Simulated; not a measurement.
Input:

Input:
```yaml
crystal:
  lattice:
    - [-2.083428598, 2.083428598, 6.7172150394]
    - [2.083428598, -2.083428598, 6.7172150394]
    - [2.083428598, 2.083428598, -6.7172150394]
  atoms:
    - { symbol: Ba, position: [0.3523741118, 0.3523741118, 0.0] }
    - { symbol: Ba, position: [0.6476258882, 0.6476258882, 0.0] }
    - { symbol: Hf, position: [0.0, 0.0, 0.0] }
    - { symbol: O, position: [0.5, 0.0, 0.5] }
    - { symbol: O, position: [0.0, 0.5, 0.5] }
    - { symbol: O, position: [0.1563713964, 0.1563713964, 0.0] }
    - { symbol: O, position: [0.8436286036, 0.8436286036, 0.0] }
kpoints:
  mp_grid: { grid: [7, 7, 7] }
  band_path:
    path:
      - [[0.0, 0.0, 0.0], [0.0, 0.0, 0.5], [0.25, 0.25, 0.25], [0.0, 0.5, 0.0], [0.0, 0.0, 0.0], [0.5, 0.5, -0.5], [0.2740502031, 0.7259497969, -0.2740502031]]  # Γ-X-P-N-Γ-M-S
      - [[-0.2740502031, 0.2740502031, 0.2740502031], [0.0, 0.0, 0.0]]  # S_0-Γ
      - [[0.0, 0.0, 0.5], [-0.0481004061, 0.0481004061, 0.5]]  # X-R
      - [[0.5, 0.5, -0.0481004061], [0.5, 0.5, -0.5]]  # G-M
      - [[-0.135417, 0.135417, 0.135417], [0.5, 0.5, 0.5]]
    npoints: 3
hamiltonian:
  xc: hse06
  pseudopotentials: { kind: paw }
scf:
  n_extra_bands: 8
  occupations: { method: fixed }
checkpoint: { write: static.run }
output:
  forces: true
  stress: true
  eigenvalues: true
  dos:
    e_range: [-15.0, 12.0]
    de: 0.05
    projected: { site_lists: { cell: [Ba, Hf, O] } }
```

Output (shortened):

```
WARN output.stress: scf.convergence.dr2_threshold = 1e-7 eV (the SCF's general default) is looser than the 7e-10 eV advised for a printed stress (1e-10 eV for …
WARN output.stress: scf.exx.energy_threshold = 1e-6 eV is looser than the 7e-8 eV advised for a stress under a hybrid functional (1e-8 eV for each atom of the …
basis.fft_grid_basis auto: the FFT boxes are laid along the combinations [[1, 0, 1], [0, 1, 1], [0, 0, 1]] of the cell's own vectors, 4.167, 4.167 and 7.335 Å …
Pseudopotential: Ba, paw, valence charge 10
Pseudopotential: Hf, paw, valence charge 26
Pseudopotential: O, paw, valence charge 6
Functional definition: HSE06
davidson cushion auto → on  (no smearing: the cushion is to keep the highest requested band from converging to the state above it …
Crystal: 7 atoms, lattice volume = 116.629 Å³
Basis set: ecut = 420 eV, 2259 PW (Γ), FFT grids on a1+a3, a2+a3, a3, exchange–correlation on 60×60×100 points (8 copies of the dense FFT grid, shifted against one another)
Bands: 43, of which v1, the nominal top of the filled ones, is band 35 counted from 1 (34 counted from 0)
Symmetry: 16 space group operations
Space group: I4/mmm (ITA 139), of the structure as read, at distance tolerance 4.9e-5 Å
k-points: 40 of 343
SCF iter   1: F=—  HF=-29902.123813 eV  |F-HF|=—  |Δ(HF+E_count)|=         —  Δρ=1.63e-3  dr2=3.15e-3  ethr=1.77e-3  ⟨swp⟩=12.1  Hψ=9103  notcnv=0
preconditioner: auto → none
SCF iter   2: F=—  HF=-29902.127683 eV  |F-HF|=—  |Δ(HF+E_count)|=   3.87e-3  Δρ=1.46e-3  dr2=2.73e-3  ethr=4.50e-6  ⟨swp⟩=7.9  Hψ=7671  notcnv=0  defer=35
iter 3 solved again at ethr=2.45e-7 eV; its pass at ethr=3.89e-6 eV (dr2=1.71e-4 eV) is discarded
SCF iter   3: F=-29902.127446 eV  HF=-29902.127197 eV  |F-HF|=2.49e-4  |Δ(HF+E_count)|=   4.87e-4  Δρ=5.24e-4  dr2=1.73e-4  ethr=2.45e-7  ⟨swp⟩=5.2  Hψ=9400  notcnv=0  defer=10
SCF 1 stopped early in 3 iterations: F = -29902.127446 eV  dr2 = 1.73e-4
Crystal: 7 atoms, lattice volume = 116.629 Å³
Exchange kernel: α = 0.2500, screened, ω = 0.2079 Å⁻¹, Wigner–Seitz truncation, v(0) = 1046.9289 eV·Å³, q-mesh 7×7×7, nearest image of the exchange supercell L …
Frozen-core exchange: fock
SCF iter   1: F=—  HF=-29911.580216 eV  |F-HF|=—  |Δ(HF+E_count)|=         —  Δρ=8.55e-3  dr2=1.21e-1  ethr=2.48e-6  ⟨swp⟩=8.8  Hψ=10492  notcnv=0
preconditioner: auto → none
SCF iter   2: F=—  HF=-29911.510433 eV  |F-HF|=—  |Δ(HF+E_count)|=   6.98e-2  Δρ=7.42e-3  dr2=4.22e-2  ethr=2.48e-6  ⟨swp⟩=7.1  Hψ=8680  notcnv=0
SCF iter   3: F=—  HF=-29911.501492 eV  |F-HF|=—  |Δ(HF+E_count)|=   8.94e-3  Δρ=2.16e-3  dr2=9.58e-3  ethr=2.48e-6  ⟨swp⟩=5.0  Hψ=6974  notcnv=0
SCF iter   4: F=—  HF=-29911.530993 eV  |F-HF|=—  |Δ(HF+E_count)|=   2.95e-2  Δρ=1.78e-3  dr2=4.81e-3  ethr=2.48e-6  ⟨swp⟩=5.0  Hψ=6796  notcnv=0
SCF iter   5: F=—  HF=-29911.529128 eV  |F-HF|=—  |Δ(HF+E_count)|=   1.86e-3  Δρ=6.69e-4  dr2=6.09e-4  ethr=2.48e-6  ⟨swp⟩=3.8  Hψ=4951  notcnv=0
SCF iter   6: F=—  HF=-29911.528777 eV  |F-HF|=—  |Δ(HF+E_count)|=   3.51e-4  Δρ=2.30e-4  dr2=8.32e-5  ethr=6.36e-7  ⟨swp⟩=3.8  Hψ=4720  notcnv=0
SCF iter   7: F=—  HF=-29911.529173 eV  |F-HF|=—  |Δ(HF+E_count)|=   3.96e-4  Δρ=2.72e-4  dr2=6.53e-5  ethr=6.87e-8  ⟨swp⟩=5.5  Hψ=6493  notcnv=0
SCF iter   8: F=-29911.529155 eV  HF=-29911.529155 eV  |F-HF|=9.63e-8  |Δ(HF+E_count)|=   1.78e-5  Δρ=3.84e-5  dr2=1.78e-6  ethr=6.87e-8  ⟨swp⟩=3.4  Hψ=4623  notcnv=0
SCF 2 stopped early in 8 iterations: F = -29911.529155 eV  dr2 = 1.78e-6
  Residual-converged pass: ⟨swp⟩=4.5  Hψ=6166  notcnv=0  max |occ|·‖R‖ = 6.6e-6 eV (tolerance 6.7e-6 eV)  dr2=1.79e-6  dr2_onsite=7.66e-7  max |Δocc| = 0.0e0
hybrid outer 1: dexx = +3.216e-2 eV, tail = 1.07e-3 eV
Crystal: 7 atoms, lattice volume = 116.629 Å³
Exchange kernel: α = 0.2500, screened, ω = 0.2079 Å⁻¹, Wigner–Seitz truncation, v(0) = 1046.9289 eV·Å³, q-mesh 7×7×7, nearest image of the exchange supercell L …
Frozen-core exchange: fock
SCF iter   1: F=—  HF=-29911.528395 eV  |F-HF|=—  |Δ(HF+E_count)|=         —  Δρ=9.75e-5  dr2=7.75e-6  ethr=7.64e-6  ⟨swp⟩=2.3  Hψ=3811  notcnv=0
preconditioner: auto → none
SCF iter   2: F=—  HF=-29911.528400 eV  |F-HF|=—  |Δ(HF+E_count)|=   5.47e-6  Δρ=4.04e-5  dr2=1.43e-6  ethr=1.06e-8  ⟨swp⟩=5.8  Hψ=7065  notcnv=0  defer=2
SCF iter   3: F=—  HF=-29911.528400 eV  |F-HF|=—  |Δ(HF+E_count)|=   2.91e-7  Δρ=1.42e-5  dr2=9.34e-8  ethr=1.84e-9  ⟨swp⟩=3.6  Hψ=4417  notcnv=0  defer=3
SCF iter   4: F=—  HF=-29911.528401 eV  |F-HF|=—  |Δ(HF+E_count)|=   5.58e-7  Δρ=1.33e-5  dr2=1.81e-7  ethr=7.45e-11  ⟨swp⟩=7.0  Hψ=7080  notcnv=0  defer=41
SCF iter   5: F=—  HF=-29911.528401 eV  |F-HF|=—  |Δ(HF+E_count)|=   4.82e-8  Δρ=1.65e-6  dr2=1.19e-8  ethr=7.45e-11  ⟨swp⟩=5.0  Hψ=5571  notcnv=0
SCF iter   6: F=-29911.528401 eV  HF=-29911.528401 eV  |F-HF|=1.82e-11  |Δ(HF+E_count)|=   3.57e-9  Δρ=3.36e-7  dr2=6.51e-10  ethr=1.57e-11  ⟨swp⟩=4.4  Hψ=4654  notcnv=0
SCF 3 converged in 6 iterations: F = -29911.528401 eV  dr2 = 6.51e-10
  Residual-converged pass: ⟨swp⟩=3.9  Hψ=4961  notcnv=0  max |occ|·‖R‖ = 8.3e-7 eV (tolerance 8.3e-7 eV)  dr2=6.43e-10  dr2_onsite=3.44e-11  max |Δocc| = 0.0e0
hybrid outer 2: dexx = +2.600e-6 eV, tail = 1.69e-7 eV, Δε = 9.64e-3 eV (about 3.84e-4 eV left of the loop's levels), ΔF = 3.49e-3 eV/Å (tail 1.27e-3)
Crystal: 7 atoms, lattice volume = 116.629 Å³
Exchange kernel: α = 0.2500, screened, ω = 0.2079 Å⁻¹, Wigner–Seitz truncation, v(0) = 1046.9289 eV·Å³, q-mesh 7×7×7, nearest image of the exchange supercell L …
Frozen-core exchange: fock
SCF iter   1: F=—  HF=-29911.528400 eV  |F-HF|=—  |Δ(HF+E_count)|=         —  Δρ=3.06e-6  dr2=7.18e-9  ethr=1.20e-9  ⟨swp⟩=7.4  Hψ=4445  notcnv=0
preconditioner: auto → none
SCF iter   2: F=-29911.528400 eV  HF=-29911.528400 eV  |F-HF|=1.49e-10  |Δ(HF+E_count)|=   1.43e-9  Δρ=9.13e-7  dr2=6.43e-10  ethr=9.61e-12  ⟨swp⟩=5.2  Hψ=5795  notcnv=0
SCF 4 converged in 2 iterations: F = -29911.528400 eV  dr2 = 6.43e-10
  Residual-converged pass: ⟨swp⟩=3.0  Hψ=3776  notcnv=0  max |occ|·‖R‖ = 2.0e-6 eV (tolerance 2.0e-6 eV)  dr2=6.44e-10  dr2_onsite=1.23e-10  max |Δocc| = 0.0e0
hybrid outer 3: dexx = +2.398e-9 eV, tail = 1.84e-9 eV, Δε = 1.38e-4 eV (about 2.54e-5 eV left of the loop's levels), ΔF = 1.30e-4 eV/Å (tail 1.06e-4)
the search or the solves at the SCF's close seem to have found levels that the self-consistency loop had missed (the run counts 1) …
NSCF: frozen V_eff on 35 k-points
hybrid SCF converged: 3 outer / 16 inner (+3 warm-up), last move |dexx| = 2.40e-9 eV, tail = 1.84e-9 eV
Stability not checked (fock_operator)
Free energy (F): -29911.528400 eV
Frozen-core exchange: fock
Harris-Foulkes:  -29911.528400 eV  (|F-HF|=1.49e-10)
Internal energy: -29911.528400 eV  (E = F + TS)
E sigma→0 (E₀):  -29911.528400 eV
Fermi energy:    9.232483 eV
--- Per-component energies (eV) ---
  E_band       = -249.643281
  E_kinetic    = 1464.087269
  E_local      = -10256.232893  (includes V_loc(G=0)·N_el)
  E_nonlocal   = -957.226644
  E_hartree    = 4670.299607
  E_xc         = -747.604989
  E_vxc        = -732.532706  (∫ρ·V_xc dr)
  E_exx        = -231.302604  (= α·E_x^exact, valence–valence)
  E_paw        = -17964.723595  (= ΣΔE_a)
  E_vpaw       = 1354.258023  (= ΣTr[D̂ρ^β])
  E_aug_tail   = 0.009724  (compensation charges beyond the density's cutoff)
  E_ewald      = -5889.583204
  E_core_change = 0.748928  (= ΣΔE_core)
  E_smearing   =  0.000000  (= −TS)
  E_closure    =  0.000000  (closes the sum)
  Σ components = -29911.528400   (vs F -29911.528400, Δ=-3.64e-12)
  [band-id]    e_kinetic+e_local+e_nonlocal+2·e_hartree+e_vxc+2·e_exx+e_vpaw+e_augmentation_tail = -249.643221   (vs E_band -249.643281, Δ=5.95e-5)
--- Forces (eV/Å), atoms counted from 1 ---
  atom   1  Ba     0.00000000     0.00000000     0.00003376
  atom   2  Ba     0.00000000     0.00000000    -0.00003376
  atom   3  Hf     0.00000000     0.00000000     0.00000000
  atom   4  O      0.00000000     0.00000000     0.00000000
  atom   5  O      0.00000000     0.00000000     0.00000000
  atom   6  O      0.00000000     0.00000000    -0.00003700
  atom   7  O      0.00000000     0.00000000     0.00003700
  max |Σ_I F_I| component: 1.52e-18 eV/Å
--- Stress (GPa, compression-positive) ---
        0.003898       0.000000       0.000000
        0.000000       0.003898       0.000000
        0.000000       0.000000       0.003119
  P = ⅓ Tr σ = 0.0036 GPa (0.036 kbar)
--- Band table (eV; the first three rows and the last of 40) ---
  k-point 0: bands = ["-53.3108", "-20.7947", "-20.7947", "-20.7435", "-17.5330", "-17.3245", "-9.3440", "-8.8191", "-7.7889", "-7.3579", "-3.1745", "-3.1745", "-3.1250", "-3.1209", "-3.1132", "-3.1132", "-3.0956", "-1.7278", "-1.6272", "-1.6272", "-1.4279", …
  k-point 1: bands = ["-53.3105", "-20.8301", "-20.8272", "-20.7389", "-17.4921", "-17.3226", "-9.1402", "-8.6930", "-7.8404", "-7.4033", "-3.1644", "-3.1595", "-3.1228", "-3.1223", "-3.1110", "-3.1109", "-3.0982", "-1.8016", "-1.7621", "-1.4870", "-1.4494", …
  k-point 2: bands = ["-53.3099", "-20.9033", "-20.8989", "-20.7299", "-17.4113", "-17.3175", "-8.6529", "-8.4011", "-7.8791", "-7.4313", "-3.1350", "-3.1265", "-3.1239", "-3.1171", "-3.1015", "-3.1006", "-3.0943", "-2.0500", "-1.9527", "-1.4982", "-1.4940", …
  k-point 39: bands = ["-53.3106", "-20.8304", "-20.7933", "-20.7428", "-17.4459", "-17.3868", "-9.2920", "-8.7407", "-7.8077", "-7.3532", "-3.1730", "-3.1635", "-3.1240", "-3.1216", "-3.1126", "-3.1114", "-3.0841", "-1.7386", "-1.6758", "-1.6754", "-1.3724", …
```

The first step of the workflow began from a Materials Project structure, measured or hypothetical; the Crystallography Open Database copy checked does not list it. Whether it is the stable phase at ambient conditions was not checked. The cell was relaxed with HSE06 under the symmetry of its start; whether a distortion lowers the energy is not shown. No spin polarisation was allowed. Spin–orbit coupling is left out wherever it is not named.

Potentials: the later of the program's two PAW sets.

The program is a plane-wave DFT code.
